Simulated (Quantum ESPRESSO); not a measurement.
# Band energies of Hg₂SeS

```
Hg2SeS
1.0
    4.24564     0.00000     0.00000
    0.00000     4.24564     0.00000
    0.00000     0.00000     5.99764
S Se Hg
1 1 2
Direct
  0.50000   0.50000   0.00000
  0.00000   0.00000   0.50000
  0.50000   0.00000   0.76234
  0.00000   0.50000   0.23766
```

PBE (stringent potentials; Quantum ESPRESSO, PseudoDojo norm-conserving, 104 Ry, without SOC); path ΓXMΓZRAZ,XR,MA; energies in eV from the Fermi level.

```csv
k (1/Å),point,band 31,band 32,band 33,band 34,band 35,band 36,band 37,band 38
0.00,Γ,-2.29,-2.29,-0.76,-0.04,-0.01,-0.01,2.94,3.23
0.37,,-2.88,-2.39,-1.88,-0.84,-0.23,1.30,3.07,4.54
0.74,X,-4.23,-2.35,-2.30,-1.19,-0.74,2.49,2.64,5.56
1.16,,-4.50,-2.29,-2.27,-2.16,-1.79,3.05,3.10,3.70
1.48,M,-4.92,-2.48,-2.26,-2.26,-2.06,2.95,2.95,3.01
1.90,,-3.53,-2.64,-2.38,-1.56,-1.52,2.61,3.55,3.56
2.21,,-2.60,-2.34,-1.98,-0.57,-0.54,1.31,3.36,4.20
2.53,Γ,-2.29,-2.29,-0.76,-0.04,-0.01,-0.01,2.94,3.23
3.05,Z,-2.97,-1.47,-1.47,-1.00,-1.00,2.18,2.37,3.83
3.37,,-3.75,-1.37,-1.36,-1.11,-0.90,1.98,2.17,4.84
3.79,R,-5.31,-1.20,-1.02,-0.93,-0.74,1.23,1.40,6.36
4.11,,-5.11,-2.23,-1.93,-1.39,-1.31,2.38,2.62,5.53
4.53,A,-5.16,-2.82,-2.62,-2.33,-2.33,3.61,3.61,5.11
4.82,,-4.83,-2.84,-2.63,-1.63,-1.62,3.13,3.19,5.34
5.10,,-4.10,-2.36,-2.10,-0.96,-0.84,2.48,2.53,5.64
5.48,,-3.05,-1.51,-1.42,-1.05,-0.97,2.19,2.37,3.93
5.58,Z,-2.97,-1.47,-1.47,-1.00,-1.00,2.18,2.37,3.83
5.58,X,-4.23,-2.35,-2.30,-1.19,-0.74,2.49,2.64,5.56
5.66,,-4.31,-2.24,-2.21,-1.19,-0.74,2.41,2.56,5.60
6.01,,-5.21,-1.20,-1.11,-1.04,-0.74,1.33,1.50,6.29
6.10,R,-5.31,-1.20,-1.02,-0.93,-0.74,1.23,1.40,6.36
6.10,M,-4.92,-2.48,-2.26,-2.26,-2.06,2.95,2.95,3.01
6.21,,-4.95,-2.51,-2.27,-2.27,-2.12,3.01,3.01,3.15
6.62,A,-5.16,-2.82,-2.62,-2.33,-2.33,3.61,3.61,5.11
```

At this level the gap is closed or nearly so: along the path the highest valence and lowest conduction bands touch, or overlap by less than 0.6 eV, a zero-gap or semimetallic result; the valence top lies at Γ, the conduction bottom at Γ. Semilocal functionals close the gaps of some narrow-gap semiconductors, so this alone doesn't show that the compound has none.

Without spin-orbit coupling, band edges of such heavy elements can be off by tenths of an eV.

Geometry relaxed with PBEsol.

The structure is a Materials Project entry; no match was found in the copy of COD used, and its stability was not checked.
